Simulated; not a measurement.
With DFT-PBEsol with PAW potentials, Cl in the molecular I2 type structure (Cmce) relaxes to a = 6.940 Å, b = 3.879 Å, c = 8.006 Å.

The Kohn–Sham gap is 2.02 eV (direct). The valence maximum lies at Γ and the conduction minimum at Γ.

The cell was relaxed with PBEsol under the symmetry of its start. The substance is a gas or liquid at ambient conditions; this is its low-temperature solid. A crystal of weakly bound units computed without a dispersion correction: the cell and the soft elastic constants depend strongly on that.

Potentials: the earlier of the program's two PAW sets. The files were generated under PBE; for other functionals the program regenerates the frozen cores, and for LDA and PBEsol the local potential too.
